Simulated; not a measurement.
TiAl (CsCl type)

```
TiAl
1.0
    3.15625     0.00000     0.00000
    0.00000     3.15625     0.00000
    0.00000     0.00000     3.15625
Ti Al
1 1
Direct
  0.00000   0.00000   0.00000
  0.50000   0.50000   0.50000
```

This relaxed cell (volume V₀) is scaled evenly in all directions, its shape held. Symmetry pins the atoms to their sites.

These are PBEsol (plane waves to 420 eV, PAW, scalar-relativistic) values and carry that method's errors. k mesh 15×15×15 (Γ-centred), Fermi-Dirac smearing 0.05 eV. E stands for the smeared free energy. Stress and pressure are positive under compression. This structure of TiAl comes from the Materials Project and wasn't matched to a measured cell, so whether it has been observed is unchecked; the measured ambient cells at hand have space group No. 123. TiAl is run without spin polarisation. TiAl was relaxed with its symmetry unable to fall. ΔE is measured from the relaxed starting cell. The last digit holds for this mesh only.

| V (Å³/atom) | ΔE (meV/atom) |
|---|---|
| 14.778 | 23.2 |
| 15.014 | withheld |
| 15.249 | 5.5 |
| 15.485 | 1.3 |
| 15.721 | 0.0 |
| 15.957 | 1.3 |
| 16.193 | 5.0 |
| 16.429 | 10.9 |
| 16.664 | 18.9 |

Problem. Fit a third-order Birch-Murnaghan form (E₀, V₀, B₀, B₀′ free) to the given rows and predict ΔE at V = 15.014.

Solution. Least squares on the 8 given rows: ΔE = E₀ + (9V₀B₀/16)·y²·[2 + (B₀′ − 4)y], y = (V₀/V)^(2/3) − 1, with V₀ = 15.720 Å³/atom, B₀ = 118.2 GPa (160.2 GPa = 1 eV/Å³; the term in eV is multiplied by 1000), B₀′ = 4.27, E₀ = 0.00 meV/atom; root-mean-square residual 0.02 meV/atom. At 15.014 the fit gives 12.7 meV/atom; the calculation gives 12.7 meV/atom, the same to the digits shown. For the pressure the fit gives 6.0 GPa against the computed 6.0 GPa.

(A scan under strain: stresses follow from slopes of the energy per volume, elastic moduli from its curvatures.)
